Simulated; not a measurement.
ScPt3:
```xyz
4
Lattice="-1.9717 1.9717 4.0309 1.9717 -1.9717 4.0309 1.9717 1.9717 -4.0309" Properties=species:S:1:pos:R:3 pbc="T T T"
Pt     0.0000     0.0000     4.0309
Pt     0.0000     1.9717     2.0154
Pt     1.9717     0.0000     2.0154
Sc     0.0000     0.0000     0.0000
```

Relaxed with PBEsol. Special points in fractions of this cell's reciprocal vectors: Γ (0.000, 0.000, 0.000); X (0.000, 0.000, 0.500); P (0.250, 0.250, 0.250); N (0.000, 0.500, 0.000); M (0.500, 0.500, -0.500); S (0.310, 0.690, -0.310); S0 (-0.310, 0.310, 0.310); R (-0.120, 0.120, 0.500); G (0.500, 0.500, -0.120).

Q: List the band energies nearest the Fermi level at these points for the unnamed program at the PBEsol level (PAW).

A: In eV from the Fermi level; about four levels below and three above (degenerate sets whole), none deeper than 8.9 eV; points with the same levels are listed once.

```
k                    below                above
-  -----------------------  -------------------
Γ  -1.62 -1.62 -1.49 -0.57       0.78 2.30 2.36
X  -1.48 -1.37 -0.69 -0.14       0.17 0.46 2.23
P  -1.58 -1.58 -0.61 -0.44  1.90 1.90 2.73 2.73
N  -1.85 -1.74 -1.64 -0.24       0.25 0.59 1.98
M  -0.50 -0.49 -0.49 -0.02       0.78 2.69 2.69
S  -1.53 -1.50 -0.59 -0.18       0.39 2.19 3.17
R  -0.82 -0.80 -0.62 -0.06       0.05 2.26 3.21
```

Space group I4/mmm. The cell is a constructed one: a structure type filled with these elements; neither database checked (COD, Materials Project) lists it. COD files the formula under space group No. 221. Whether it is the stable phase at ambient conditions was not checked. Symmetry was held in the PBEsol relaxation; whether a distortion lowers the energy is not shown. The run is not spin-polarised. Spin–orbit coupling is left out wherever it is not named.

Potentials: the earlier of the program's two PAW sets. The files were generated under PBE; for other functionals the program regenerates the frozen cores, and for LDA and PBEsol the local potential too.
